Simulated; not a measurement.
A starting guess for WO:

```xyz
6
Lattice="3.9614 0.0000 0.0000 0.0000 3.9614 0.0000 0.0000 0.0000 3.9614" Properties=species:S:1:pos:R:3 pbc="T T T"
W      0.0000     1.9807     1.9807
W      1.9807     0.0000     1.9807
W      1.9807     1.9807     0.0000
O      1.9807     0.0000     0.0000
O      0.0000     1.9807     0.0000
O      0.0000     0.0000     1.9807
```

Spin-polarised; directions of the starting spins, atom by atom: ↑ ↑ ↑ 0 0 0.

### Question
What pressure does PBE (plane waves, PAW) find here?

### Answer
54.4 GPa.

### Question
Cell and atoms are relaxed under the start's symmetry. What changes?

### Answer
The volume grows by 14.3 % and the energy changes by -223 meV/atom; space group Pm-3m. Structure at the end of this first relaxation, on a coarse k-mesh:
```xyz
6
Lattice="4.1416 0.0000 0.0000 0.0000 4.1416 0.0000 0.0000 0.0000 4.1416" Properties=species:S:1:pos:R:3 pbc="T T T"
W      0.0000     2.0708     2.0708
W      2.0708     0.0000     2.0708
W      2.0708     2.0708     0.0000
O      2.0708     0.0000     0.0000
O      0.0000     2.0708     0.0000
O      0.0000     0.0000     2.0708
```

The start of the workflow was typed in or built on a structure type; neither database checked (COD, Materials Project) lists it. Whether it is the stable phase at ambient conditions was not checked. The cell was relaxed with PBE under the symmetry of its start; its stability against distortions is not shown here. The workflow began spin-polarised and lost its moments. No Hubbard U is applied. Spin–orbit coupling is left out wherever it is not named.

Potentials: the earlier of the program's two PAW sets.
